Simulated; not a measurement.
The relaxed structure here is a generated cell of Ru: the first start was made by placing the elements on the sites of a structure type, and the end was not matched to a known phase here, so it may be hypothetical. Known forms of Ru include space group No. 194.

One stationary structure of Ru. Space group I-43d (No. 220), AFLOW prototype A_cI16_220_c (as in Li). All values below come from r2SCAN (plane waves to 500 eV, PAW, scalar-relativistic).

```xyz
8
Lattice="-3.0180 3.0180 3.0180 3.0180 -3.0180 3.0180 3.0180 3.0180 -3.0180" Properties=species:S:1:pos:R:3 pbc="T T T"
Ru     1.3024     1.3024     1.3024
Ru    -1.3024     1.7156     1.3024
Ru     1.7156     1.3024    -1.3024
Ru     1.3024    -1.3024     1.7156
Ru     2.8114     2.8114     2.8114
Ru     0.2066     3.2246    -0.2066
Ru     3.2246    -0.2066     0.2066
Ru    -0.2066     0.2066     3.2246
```

```yaml
volume_per_atom: 13.74 Å³
band_gap: zero (metallic)
Density of states at the Fermi level: about 0.69 states/eV/atom (0.05 eV Fermi–Dirac broadening, 11×11×11 k-mesh)
shortest_distances: Ru–Ru 2.61 Å
k-mesh: 11×11×11
```

Band energies at high-symmetry points (eV from the Fermi level; labels of this space group; no spin-orbit coupling), from −5 eV up to 1.1 eV:

```tsv
point	energies
Γ	-4.63 -4.63 -4.31 -4.21 -4.21 -4.21 -2.62 -2.62 -2.62 -1.11 -1.11 -1.11 -0.91 -0.91 -0.70 -0.70 -0.70 -0.49 -0.49 -0.49 0.10 0.45 0.45 0.45 0.83 0.83 1.03 1.03 1.03
H	-4.75 -4.75 -4.75 -4.75 -4.75 -4.75 -3.26 -3.26 -3.26 -3.26 -3.26 -3.26 -2.37 -2.37 -2.37 -2.37 -2.32 -2.32 -1.85 -1.85 -1.85 -1.85 -1.85 -1.85 0.23 0.23 0.23 0.23 0.23 0.23
N	-4.69 -4.69 -4.24 -4.24 -3.68 -3.68 -3.43 -3.43 -3.36 -3.36 -2.81 -2.81 -2.37 -2.37 -1.80 -1.80 -1.42 -1.42 -1.24 -1.24 -1.13 -1.13 -0.42 -0.42 -0.14 -0.14 0.63 0.63
P	-4.96 -4.96 -4.96 -4.96 -4.61 -4.61 -3.90 -3.90 -3.90 -3.90 -3.60 -3.60 -3.17 -3.17 -2.50 -2.50 -2.50 -2.50 -1.12 -1.12 -0.96 -0.96 -0.96 -0.96 -0.85 -0.85 0.75 0.75 0.75 0.75
```

The calculation was run without spin polarisation, so it does not test for magnetism.

The run could not lose the symmetry of its start; a randomly shaken copy of 8 atoms returns to this structure.
